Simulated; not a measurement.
An input:

Input:
```yaml
crystal:
  lattice:
    - [0.0, 2.96575, 2.96575]
    - [2.96575, 0.0, 2.96575]
    - [2.96575, 2.96575, 0.0]
  atoms:
    - { symbol: Pb, position: [0.0, 0.0, 0.0] }
    - { symbol: S, position: [0.5, 0.5, 0.5] }
kpoints:
  mp_grid: { grid: [7, 7, 7] }
basis: { xc_grid: 2 }
hamiltonian:
  xc: pbesol
  pseudopotentials: { paw: { folder: ./paw }, kind: paw }
scf:
  occupations: { method: gaussian, width: 0.05 }
relax:
  f_tol: 0.02
  max_steps: 150
  cell: {}
output: { eigenvalues: true }
```

How many symmetry operations and irreducible k-points will the run report?

48 operations, 20 of 343 k-points.

With a cutoff of 420 eV, how many plane waves at Γ?

965.

It took very roughly 6 core-seconds on shared server cores.

Space group Fm-3m (rock salt). The cell was relaxed with PBEsol under the symmetry of its start. Scalar-relativistic: spin–orbit coupling is off unless named, which matters more the heavier the elements.

Potentials: the earlier of the program's two PAW sets. The files were generated under PBE; for other functionals the program regenerates the frozen cores, and for LDA and PBEsol the local potential too.

The program is a plane-wave DFT code.
